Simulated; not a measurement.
# What DFT gives for BPd₃

```xyz
4
Lattice="3.6350 0.0000 0.0000 0.0000 3.6350 0.0000 0.0000 0.0000 3.3225" Properties=species:S:1:pos:R:3 pbc="T T T"
Pd    0.0000    1.8175    1.6612
Pd    1.8175    0.0000    1.6612
B     0.0000    0.0000    0.0000
Pd    1.8175    1.8175    0.0000
```

The numbers come from plane-wave PAW DFT: r2SCAN, no spin polarisation, 500 eV, 9×9×10 Γ-centred k points, fermi-dirac occupations (width 0.1 eV). Nothing was relaxed.

**Question.** What do density and ELF say about some of the short contacts?

**Answer.** Pd–Pd at 2.46 Å: least valence density 0.50 e/Å³ and ELF 0.21 there. Pd–B at 2.46 Å: least valence density 0.36 e/Å³ and ELF 0.38 there. Both are smooth PAW fields, read partly inside the augmentation spheres.

**Question.** What happens at the Fermi level?

**Answer.** It is a metal, with about 3 states/eV a cell as the mean within 0.25 eV of the Fermi level, mostly Pd d (74 %).

**Question.** What does the stress say?

**Answer.** The pressure is 57.6 GPa (compression positive), so with the atoms held at these fractions the cell would first expand. The principal stresses 55.6, 55.6, 61.5 GPa differ, so its shape would change too.

**Question.** Which element gives electrons and which takes them?

**Answer.** Bader charges in e: B +0.07, Pd -0.02. In the mean B gives up most and Pd takes most.

**Question.** Are the atoms at rest?

**Answer.** The forces vanish by the symmetry of the sites.

Origin: a known structure type with other elements, at an estimated volume, so it need not be a known compound. Caveats: many states at the Fermi level without spin polarisation, so a magnetic state may lie lower; atoms or cell far from equilibrium.

Cost: the run behind this (4 atoms in its input) needed 30 s on one thread (processor not recorded). The program was a development build.
